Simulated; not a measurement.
Nb$_{2}$OTe$_{2}$:
```
CELL_PARAMETERS angstrom
      4.16574     0.00000     0.00000
      0.00000     4.16574     0.00000
      0.00000     0.00000    34.00000
ATOMIC_POSITIONS crystal
  O  0.00000 0.00000 0.50000
  Nb 0.50000 0.00000 0.50000
  Nb 0.00000 0.50000 0.50000
  Te 0.50000 0.50000 0.56028
  Te 0.50000 0.50000 0.43972
```
The layer is periodic in x and y and isolated along z.

Relaxed with PBE.

Question: Decompose the optical modes at Γ and say which are infrared and Raman allowed.

Answer: Point group 4/mmm: A1g + 2A2u + B2u + Eg + 3Eu. Infrared: A2u, Eu. Raman: A1g, Eg.

Question: Assign frequencies (DFPT, DFT-PBE with PAW potentials).

Answer: A2u 80i, Eg 93, Eu 110, Eu 121, A1g 146, B2u 173, A2u 217, Eu 517 cm⁻¹.

Space group P4/mmm (V2Se2O-type). The layer was typed in or built on a layer type; whether it exists free-standing was not checked. Symmetry was held in the PBE relaxation. At this level the flat layer is dynamically unstable (imaginary phonons). The workflow began spin-polarised and lost its moments. As this level gives no gap, phonon frequencies hold no LO–TO term and depend on the k-mesh and smearing (Fermi–Dirac, 0.1 eV here). Scalar-relativistic: spin–orbit coupling is off unless named, which matters more the heavier the elements.

Potentials: the later of the program's two PAW sets.
